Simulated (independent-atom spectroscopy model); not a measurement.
Microprobe k-ratios of HfSiSe

Material: HfSiSe, density 8.65 g/cm³ (from a cell in the Crystallography Open Database). k-ratios are calculated against notional pure-element standards by Monte Carlo with 8000 tracks; absorption is included, secondary fluorescence is not, and H to Be give no line.

Beam 5 keV at normal incidence, take-off angle 40°.

| line | mass share (%) | k-ratio | k / mass fraction | escaping fraction | mean depth (nm) |
| --- | --- | --- | --- | --- | --- |
| Hf Mα | 62.5 | 0.527 | 0.84 | 0.92 | 33 |
| Si Kα | 9.8 | 0.127 | 1.29 | 0.86 | 32 |
| Se Lα | 27.7 | 0.297 | 1.07 | 0.94 | 35 |

Run: 0.14 s of CPU time on 1 thread of Intel(R) Xeon(R) Processor @ 2.60GHz (shared host), peak memory 0.87 GiB. The time includes the standards where they had not yet been cached.
